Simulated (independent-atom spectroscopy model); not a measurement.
Calculated for a thin film: kinematic factor at the mean atomic weight, Rutherford cross section in the laboratory frame with L'Ecuyer screening, area = atoms × cross section. Energy loss, isotope splitting and nuclear resonances are left out, resolution is ideal, and atoms about as light as the ion give no peak. Conditions: 2 MeV ⁴He ions, scattering angle 120°.

Q: Which composition gives this spectrum?

| energy (keV) | relative intensity |
| --- | --- |
| 1664 | 100.0 |
| 1757 | 62.2 |

In this model the signal per atom, relative to the largest, is 0.536 for the peak at 1664, 1.00 for the peak at 1757.

A. NbZn₃
B. Nb₂Zn
C. Nb₆Zn₇
D. NbZn₂

A: A. Assignments: 1664 Zn, 1757 Nb. Intensity over signal per atom gives Zn 100.0/0.536 ≈ 190, Nb 62.2/1.00 ≈ 62, in the ratio 3 : 1.
